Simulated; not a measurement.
BaS:
```xyz
4
Lattice="5.2561 0.0000 0.0000 -2.6280 4.5519 0.0000 0.0000 0.0000 33.0000" Properties=species:S:1:pos:R:3 pbc="T T F"
Ba     0.0000     3.0346    14.9372
S      2.6280     1.5173    14.9922
S      0.0000     3.0346    18.0078
Ba     2.6280     1.5173    18.0628
```
The layer is periodic in x and y and isolated along z.

Relaxed with r²SCAN+D4. Special points in fractions of this cell's reciprocal vectors: Γ (0.000, 0.000, 0.000); M (0.500, 0.000, 0.000); K (0.333, 0.333, 0.000).

Question: List the band energies nearest the valence-band maximum at these points for the unnamed program at the r²SCAN+D4 with spin–orbit coupling level (PAW).

Answer: In eV from the valence-band maximum; about four levels below and three above (degenerate sets whole), none deeper than 8.9 eV; … stands for higher levels left out; points with the same levels are listed once.

```
k                    below                above
-  -----------------------  -------------------
Γ  -0.50 -0.50 -0.44 -0.44  3.23 3.23 3.89 3.89
M  -0.29 -0.29 -0.17 -0.17          4.07 4.07 …
K    -0.27 -0.27 0.00 0.00  3.47 3.47 3.69 3.69
```

Space group P-3m1. The layer was typed in or built on a layer type; whether it exists free-standing was not checked. The r²SCAN+D4 relaxation kept the symmetry of its start; whether a distortion lowers the energy is not shown.

Potentials: the later of the program's two PAW sets.
